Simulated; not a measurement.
A: hypothetical WGe (rock salt), a = 5.098 Å, b = 5.098 Å, c = 5.098 Å, α = 90.00°, β = 90.00°, γ = 90.00°
B: SrO (rock salt), a = b = c = 5.122 Å, α = β = γ = 90.00°
C: CdTe (rock salt), a = b = c = 5.999 Å, α = β = γ = 90.00°

Scan: trigonal deformation path (volume held; the ratio is the stretch along the cube's body diagonal over the stretch across it). All come from one method, each on a k mesh of its own. All were relaxed with their symmetry unable to fall. Spin-orbit coupling is left out. This is one of several known forms of CdTe; the measured ambient cells at hand have space group No. 216. WGe is run without spin polarisation. WGe was placed on the rocksalt prototype; in this space group it isn't among the measured cells at hand, so it is a hypothetical phase, unless it forms under other conditions.

Q: Rank these by E(ratio 1/2) − E(ratio 1) (highest first), as PBEsol (plane waves to 420 eV, PAW, scalar-relativistic) gives it.

A: B (0.45 eV/atom), C (0.36 eV/atom), A (-0.39 eV/atom)

(A scan under strain: stresses follow from slopes of the energy per volume, elastic moduli from its curvatures.)
